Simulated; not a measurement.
# IF₃, a known structure type with other elements, at an estimated volume

```xyz
4
Lattice="4.5814 0.0000 0.0000 0.0000 4.5814 0.0000 0.0000 0.0000 4.5814" Properties=species:S:1:pos:R:3 pbc="T T T"
I     0.0000    0.0000    0.0000
F     2.2907    0.0000    0.0000
F     0.0000    2.2907    0.0000
F     0.0000    0.0000    2.2907
```

Level: r2SCAN, no spin polarisation; 500 eV; 7×7×7 Γ-centred mesh; fermi-dirac occupations (width 0.1 eV); the program, fixed geometry.

Question: What happens at the Fermi level?

Answer: It is a metal, with about 1.3 states/eV a cell as the mean within 0.25 eV of the Fermi level, mostly I p (68 %) and F p (27 %).

Question: Is the cell too large or too small?

Answer: The pressure is -2.2 GPa (compression positive), so with the atoms held at these fractions the cell would first shrink.

Question: What is the formation energy?

Answer: -0.92 eV an atom against the elements' usual phases (free molecules for gases, crystals otherwise, with no correction for O₂ or N₂), so it is bound against them; other compounds may still compete. Relaxing would lower it.

Question: What do density and ELF say about some of the short contacts?

Answer: I–F at 2.29 Å: least valence density 0.47 e/Å³ and ELF 0.29 there. Both are smooth PAW fields, read partly inside the augmentation spheres.

Question: How is the charge shared?

Answer: Bader charges in e: I +1.76, F -0.59. In the mean I gives up most and F takes most.

Origin: a known structure type with other elements, at an estimated volume, so it need not be a known compound. Caveats: the exchange-correlation potential is rough where the density is thin; many states at the Fermi level without spin polarisation, so a magnetic state may lie lower.

Timing: the run behind this (4 atoms in its input) needed 35 s on one thread (processor not recorded). The program was a development build.
